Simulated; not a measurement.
Is this SnCl structure a true minimum?

It was reached by relaxing an invented guess, and it needn't be the stable form of this composition.

Level of theory: DFT PBE, scalar-relativistic, plane waves, PAW. Cutoff 420 eV; k points 10×14×14 on the computed 2-atom cell (Γ-centred); Gaussian smearing, width 0.10 eV; no spin polarisation.

The cell below (2 atoms, space group Amm2 (No. 38)) is relaxed within its symmetry.

```
Sn Cl
1.0
     4.90951    0.00000    0.00000
     0.00000    2.97151    1.80992
     0.00000   -2.97151    1.80992
Sn Cl
1 1
Cartesian
  2.4548 0.0000 2.1011
  0.0000 0.0000 0.8610
```

For the test a repeat of it with 8 atoms (edges 4.91, 6.96, 6.96 Å) was strained at random (σ = 1.5 % a component), the atoms were moved at random (σ = 0.10 Å), and all was relaxed again on a coarse 4×4×4 mesh (in the run’s order of axes) with 0.20 eV smearing, with no symmetry imposed.

An odd number of electrons in the primitive cell allows no gap without spin; a larger cell or a magnetic state could open one.

Task: Does it come back?

Result: It doesn't return. The energy falls by 4 meV/atom on that mesh, the volume changes by 0.4 %, and the end has space group Pm (No. 6) at a loose tolerance. Relaxed again on a 10×8×6 mesh with 0.10 eV smearing, the new structure lies 5 meV/atom below the first (mesh in the axes of the run's cell; the cell below is made exact in the group named). Space group Amm2 (No. 38), orthorhombic, a = 4.837 Å, b = 3.391 Å, c = 6.455 Å. Sn is surrounded by 2 Cl at 2.76 Å; around Cl lie 2 Sn at 2.76 Å.

```
Sn Cl
1.0
     4.83656    0.00000    0.00000
     0.00000    1.69538    3.22766
     0.00000   -1.69538    3.22766
Sn Cl
1 1
Direct
  0.00000 0.89824 0.89824
  0.50000 0.10353 0.10353
```

Wall times, where recorded: PBE single point (8 atoms), 8.3 s; PBE cell relaxation (3 runs, 2 to 8 atoms), 72 s to 2.6 min each. They ran on one thread of Intel Xeon 6975P-C (Granite Rapids). Launch command: `dft run input.yaml --threads 1 --pin off --max-ram 2560MiB --backend cpu --events-out ev --progress --plain --runs-dir out`. Each time covers all that its run computed. The hosts were shared, and the program was a development build.
